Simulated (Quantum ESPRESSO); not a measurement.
```yaml
crystal:
  lattice:
    - [2.43302, 1.40470, 5.44404]
    - [-2.43302, 1.40470, 5.44404]
    - [0.00000, -2.80940, 5.44404]
  atoms:
    - { symbol: Ca, position: [0.00000, 0.00000, 0.00000] }
    - { symbol: Zn, position: [0.50000, 0.50000, 0.50000] }
    - { symbol: C, position: [0.24254, 0.24254, 0.24254] }
    - { symbol: C, position: [0.75746, 0.75746, 0.75746] }
    - { symbol: O, position: [0.49474, 0.96409, 0.27356] }
    - { symbol: O, position: [0.50526, 0.03591, 0.72644] }
    - { symbol: O, position: [0.27356, 0.49474, 0.96409] }
    - { symbol: O, position: [0.72644, 0.50526, 0.03591] }
    - { symbol: O, position: [0.96409, 0.27356, 0.49474] }
    - { symbol: O, position: [0.03591, 0.72644, 0.50526] }
```
The geometry is a computed Materials Project entry, not a measured one. It is CaZn(CO3)2 in R-3; whether this form has been observed was not checked. Stability against distortions was not tested. Forces on the atoms reach 0.18 eV/Å at this level.

A lattice sum over point charges, one formal value an element (Ca +2, Zn +2, C +4, O -2), with no Sternheimer factor, costs far less than a self-consistent run. Taken along the main axis of each site's self-consistent tensor, it gives:

```json
[
 {"site": "Ca (atom 1)", "V along that axis, point charges (a.u.)": "-0.014"},
 {"site": "Zn (atom 2)", "V along that axis, point charges (a.u.)": "-0.028"},
 {"site": "C (atoms 3, 4)", "V along that axis, point charges (a.u.)": "0.378"}
]
```

### Question
How do the values of PBE PAW (JTH datasets; density from pw.x of a modified build of Quantum ESPRESSO, gradients reconstructed from it by a script) compare?

### Answer
| site | Vzz, PAW (a.u.) | PAW over point charges |
|---|---|---|
| Ca | -0.188 | 14 |
| Zn | -0.059 | 2.1 |
| C | 0.355 | 0.9 |
  Cores are frozen. Against all-electron runs on small test molecules, this scheme's |Vzz| missed by +4 % on Zn, +9 % on C, −2 to +6 % on O. Ca had no test against all-electron runs. Where η passes 0.9 the sign of Vzz means little.
